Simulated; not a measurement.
Cu (space group P6_3/mmc)

```
Cu
1.0
    2.48269     0.00000     0.00000
   -1.24135     2.15008     0.00000
    0.00000     0.00000     8.15918
Cu
4
Direct
  0.00000   0.00000   0.00000
  0.00000   0.00000   0.50000
  0.33333   0.66667   0.25000
  0.66667   0.33333   0.75000
```

The numbers are results of LDA (plane waves to 420 eV, PAW, scalar-relativistic), not measurements. DFPT wavenumbers on a 22×22×6 k mesh, in cm⁻¹ and rounded to 5; i marks imaginary ones, q is in fractions of the reciprocal vectors of the cell shown, and the three acoustic modes at Γ are left out. Cu is run without spin polarisation. Cu was relaxed with its symmetry unable to fall. This structure of Cu comes from the Materials Project and wasn't matched to a measured cell, so whether it has been observed is unchecked; the measured ambient cells at hand have space group No. 225.

Problem. Does any mode at Γ, M = (0.5, 0.0, 0.0), A = (0.0, 0.0, 0.5), L = (0.5, 0.0, 0.5) come out imaginary?

Solution. No imaginary mode at these points (lowest 45 cm⁻¹ at A = (0.0, 0.0, 0.5)); other wave vectors were not tested.

Problem. Predict the phonon wavenumbers at Γ, M = (0.5, 0.0, 0.0), A = (0.0, 0.0, 0.5), L = (0.5, 0.0, 0.5).

Solution. 
```csv
q,wavenumbers (cm⁻¹)
Γ,"85 (×2), 85 (×2), 115 (×2), 200, 200, 270"
"M = (0.5, 0.0, 0.0)","125, 135, 155, 155, 160, 180, 185, 200, 255, 255, 270, 275"
"A = (0.0, 0.0, 0.5)","45 (×4), 110 (×4), 115 (×2), 255 (×2)"
"L = (0.5, 0.0, 0.5)","135 (×2), 150 (×2), 180 (×2), 190 (×2), 260 (×2), 270 (×2)"
```
